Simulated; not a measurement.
## A decomposition energy, worked out: Te2As

The calculation used DFT PBE, scalar-relativistic, plane waves, PAW. Settings: cutoff 420 eV, Γ-centred meshes spaced at most about 0.3 Å⁻¹, and about 0.25 Å⁻¹ or finer for metals (2π included), Gaussian smearing. No spin polarisation.

Formation energies are uncorrected and refer to the elements' standard structures at the same level.

Temperature and zero-point effects are left out. No dispersion correction is applied, so the spacing and binding between layers, chains or molecules are poorly described (Te3As2 C2/m). Spin–orbit coupling, which can matter for Te, is left out. The reference forms of As and Te are held partly by dispersion forces, which this level lacks.

A trial structure of Te2As (reached from: Ta2Se type (P4/nmm); relaxed: space group P4/nmm (No. 129), a = 4.250 Å, c = 9.821 Å) has a formation energy of 0.071 eV/atom. At its composition the lowest mixture among the elements and 3 reference phases computed alike (others may be missing) consists of these:

```csv
phase,source,ΔE_f (eV/atom)
Te (solid),element,0.000
Te3As2 (C2/m),COD,-0.016
```

**Question.** Write the balanced decomposition and find its energy per atom, per formula unit and per mole of formula units.

**Answer.** Balancing Te and As gives 2 Te2As → Te + Te3As2. The left side holds 6 atoms, and the products take 1/6 (Te) and 5/6 (Te3As2) of them. The mixture therefore lies at 1/6 × (0.000) + 5/6 × (-0.016) = -0.013 eV/atom. The reaction energy is -0.013 − (0.071) = -0.084 eV/atom. Times 3 atoms that is -0.252 eV per Te2As, and times 96.485 it is -24 kJ per mole of Te2As. Decomposition is downhill, so the trial structure is unstable against this mixture.
